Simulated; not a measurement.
NaBH$_{4}$ in space group P-42_1c (No. 114; Na on 2a, B on 2b, H on 8e) under volume change, DFT-r²SCAN with PAW potentials, shape and atoms relaxed at each volume.

| V (Å³/atom) | E − E(relaxed) (meV/atom) | P (GPa) | gap on the k-mesh (eV) |
|---|---|---|---|
| 8.102 | 6.1 | 2.64 | 6.74 |
| 8.369 | 2.6 | 1.65 | 6.78 |
| 8.636 | 0.6 | 0.77 | 6.82 |
| 8.903 | 0.0 | 0.00 | 6.84 |
| 9.170 | 0.5 | -0.58 | 6.85 |
| 9.437 | … | … | … |
| 9.704 | … | … | … |

### Question
What belongs in the gaps?

### Answer

- 9.704, E − E(relaxed) (meV/atom): 4.1
- 9.704, P (GPa): -1.54
- 9.704, gap on the k-mesh (eV): 6.84
- 9.437, E − E(relaxed) (meV/atom): 1.9
- 9.437, P (GPa): -1.07
- 9.437, gap on the k-mesh (eV): 6.85

### Question
What does a third-order Birch–Murnaghan fit give for V₀, B₀ and B′?

### Answer
V₀ = 8.92 Å³/atom, B₀ = 22.1 GPa, B′ = 4.7.

The workflow started from a Materials Project entry (that database holds measured and hypothetical structures alike); the Crystallography Open Database copy checked does not list it. Its standing as an ambient phase is unchecked. The relaxed cell has almost exactly the higher symmetry of space group P4_2/nmc, with the H atoms very slightly off its mirror planes, so the lower symmetry may be a remainder of the relaxation. The cell was relaxed with r²SCAN under the symmetry of its start; whether a distortion lowers the energy is not shown.

Potentials: the later of the program's two PAW sets.
